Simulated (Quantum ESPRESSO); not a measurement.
## Electric field gradients in CsPbCl$_{3}$

```
CsPbCl3
1.0
    5.75528     0.00000     0.00000
    0.00000     5.56907     5.56861
    0.00000    -5.56907     5.56861
Cs Pb Cl
2 2 6
Cartesian
  2.87764   0.00000   5.65147
  2.87764   0.00000   0.06359
  0.00000   2.78320   2.86449
  0.00000  -2.78320   2.86449
  0.00000  -3.44402   5.64858
  0.00000   3.44402   5.64858
  2.87764  -2.78932   2.86683
  2.87764   2.78932   2.86683
  0.00000   0.00000   7.78180
  0.00000   0.00000   3.52571
```
The cell comes from the Materials Project (a computed structure). It is CsPbCl3 in Amm2; whether this form has been observed was not checked. Stability against distortions was not tested.

Convention: |Vzz| is the largest principal value, η_Q = (Vxx − Vyy)/Vzz, |C_Q| = |eQVzz/h|. Cores are frozen. Against all-electron runs on small test molecules, this scheme's |Vzz| missed by −3 to −9 % on Cl. Cs, Pb had no test against all-electron runs. Spin–orbit coupling is left out, a limit on Cs, Pb.

Quadrupole moments taken as inputs (sizes, barn, from the tables of PySCF and pymatgen): ¹³³Cs 0.00343, ³⁵Cl 0.0817.

Question: What do the calculations give at each independent site (field gradients by a PBE PAW density (pw.x of a modified build of Quantum ESPRESSO, JTH datasets) with the all-electron reconstruction of Petrilli and co-workers, 25 Ha, k-mesh 4×3×3 through Γ)?…

Answer: 
| site | site symmetry | Vzz (10²¹ V/m²) | η_Q | ∣C_Q∣ (MHz) |
|---|---|---|---|---|
| Cs1 (atom 1) | mm2 | 5.41 | 0.50 | 0.45 (¹³³Cs) |
| Cs2 (atom 2) | mm2 | 5.43 | 0.51 | 0.45 (¹³³Cs) |
| Pb (atoms 3, 4) | m | 2.33 | 0.03 | – |
| Cl1 (atoms 5, 6) | m | 8.50 | 0.03 | 16.8 (³⁵Cl) |
| Cl2 (atoms 7, 8) | m | 8.68 | 0.00 | 17.1 (³⁵Cl) |
| Cl3 (atom 9) | mm2 | 8.52 | 0.03 | 16.8 (³⁵Cl) |
| Cl4 (atom 10) | mm2 | 8.51 | 0.03 | 16.8 (³⁵Cl) |
